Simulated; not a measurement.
**Y₃Ir: do the settings matter for the field gradients?**

This input was run with an electronic-structure code:

```yaml
crystal:
  lattice:
    - [7.26137832, 0.0, 0.0]
    - [0.0, 9.28459289, 0.0]
    - [0.0, 0.0, 6.4582236]
  atoms:
    - { symbol: "Y", position: [0.0382539, 0.25, 0.63074853] }
    - { symbol: "Y", position: [0.9617461, 0.75, 0.36925147] }
    - { symbol: "Y", position: [0.4617461, 0.75, 0.13074853] }
    - { symbol: "Y", position: [0.5382539, 0.25, 0.86925147] }
    - { symbol: "Y", position: [0.174094, 0.06460048, 0.17675846] }
    - { symbol: "Y", position: [0.825906, 0.93539952, 0.82324154] }
    - { symbol: "Y", position: [0.325906, 0.93539952, 0.67675846] }
    - { symbol: "Y", position: [0.825906, 0.56460048, 0.82324154] }
    - { symbol: "Y", position: [0.674094, 0.06460048, 0.32324154] }
    - { symbol: "Y", position: [0.174094, 0.43539952, 0.17675846] }
    - { symbol: "Y", position: [0.674094, 0.43539952, 0.32324154] }
    - { symbol: "Y", position: [0.325906, 0.56460048, 0.67675846] }
    - { symbol: Ir, position: [0.38516253, 0.25, 0.46145489] }
    - { symbol: Ir, position: [0.61483747, 0.75, 0.53854511] }
    - { symbol: Ir, position: [0.11483747, 0.75, 0.96145489] }
    - { symbol: Ir, position: [0.88516253, 0.25, 0.03854511] }
kpoints:
  mp_grid: { grid: [3, 3, 3] }
scf:
  occupations: { method: fermi_dirac, width: 0.05 }
  lower_state_search: standard
hamiltonian:
  xc: pbe
  pseudopotentials: { kind: paw }
output:
  forces: true
  stress: true
  populations: true
  efg: { quadrupole_moments_barn: { Ir: 0.751 }, contact_densities: true }
```

It converged. Of its output the block on the nuclei alone is shown, without the SCF iterations, energies, forces and stress (one atom of each set):

```
--- PAW observables at the nuclei: V_zz in 10²¹ V/m², potentials from the cell's mean, atoms counted from 1 ---
  atom   1  Y  V_zz =    -7.972870   η = 0.4727   by run symmetry: allowed
            electrostatic potential = -5717.650868 V   contact ρ = 443908.276281 e/Å³
  atom   5  Y  V_zz =    -5.694741   η = 0.9146   by run symmetry: allowed
            electrostatic potential = -5717.557344 V   contact ρ = 443909.373932 e/Å³
  atom  13  Ir V_zz =   +17.398657   η = 0.3110   by run symmetry: allowed   C_q = +315.9439 MHz
            electrostatic potential = -15781.284247 V   contact ρ = 11166357.276439 e/Å³
```

Q: Can these gradients be trusted, and how do they compare with a run on standard settings?

A: Not as converged values. Against the standard input the change is `kpoints.mp_grid.grid`: [5, 4, 5] → [3, 3, 3]; `scf.lower_state_search`: not typed → standard. A site carries the number of its first atom; V_zz in 10²¹ V/m².

```csv
site,V_zz standard,η standard,V_zz here,η here
Y1,-7.58,0.49,-7.97,0.47
Y5,-5.74,0.96,-5.69,0.91
Ir,17.55,0.43,17.40,0.31
```

The largest change of V_zz is on Y1, from -7.58 to -7.97. The whole tensor moves most on Ir, by 1.13 along its most changed direction. In per cent, |V_zz| changes by -1 to +5 on Y, -1 on Ir (all sites that start above 2). SCF iterations: 7 and 7. In the changed run the k-mesh is coarser than the standard one, so its values aren't converged ones.

On the reference run: The run finds no gap above 0.1 eV (a metal, or nearly one), so the gradients can move by 10 % or more with the k-mesh. Spin–orbit coupling is left out, which by the program's warning shifts gradients at and beside heavy atoms such as Ir by some per cent, and by up to a factor of two.

Timing: of two timed runs behind this (inputs of 16 atoms), the shorter took 12 s of wall time and the longer 39 s, on one thread of AMD EPYC 9R45 (Zen 5). Launch command: `dft run input.yaml --threads 1 --pin off --max-ram 3072MiB --backend cpu --events-out ev --progress --plain --runs-dir out`. The hosts were shared with other jobs. The program was a development build.
